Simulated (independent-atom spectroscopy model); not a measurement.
**X-ray reflectivity of WO₃ / GaN**

Model calculation of the specular X-ray reflectivity by Parratt recursion with Névot-Croce roughness and Henke factors; no beam divergence or background; θ is the grazing angle of incidence, not 2θ. Photon energy 8047.8 eV; layers from the top.

| layer | density (g/cm³) | thickness (nm) | roughness of its top (nm) |
| --- | --- | --- | --- |
| WO₃ | 6.88 | 3.34 | 0.22 |
| GaN | 6.15 | substrate | 0.7 |

```tsv
θ (°)	log₁₀ R
0.1	-0.01
0.15	-0.02
0.2	-0.03
0.25	-0.05
0.3	-0.07
0.35	-0.53
0.4	-1.08
0.45	-1.41
0.5	-1.66
0.55	-1.87
0.6	-2.04
0.65	-2.20
0.7	-2.34
0.75	-2.47
0.8	-2.60
0.85	-2.71
0.9	-2.82
0.95	-2.93
1	-3.03
1.05	-3.13
1.1	-3.22
1.15	-3.32
1.2	-3.40
1.25	-3.49
1.3	-3.57
1.35	-3.65
1.4	-3.72
1.45	-3.79
1.5	-3.86
1.55	-3.93
1.6	-3.99
1.65	-4.05
1.7	-4.11
1.75	-4.16
1.8	-4.22
1.85	-4.27
1.9	-4.32
1.95	-4.37
2	-4.43
2.05	-4.48
2.1	-4.53
2.15	-4.58
2.2	-4.63
2.25	-4.68
2.3	-4.73
2.35	-4.78
2.4	-4.82
2.45	-4.87
2.5	-4.92
2.55	-4.96
```

The reflectivity stays below one half from 0.35° on. Away from its ends the grid shows no minima deeper than 0.02 in log₁₀ R, and log₁₀ R is -5.0 at 2.55°.
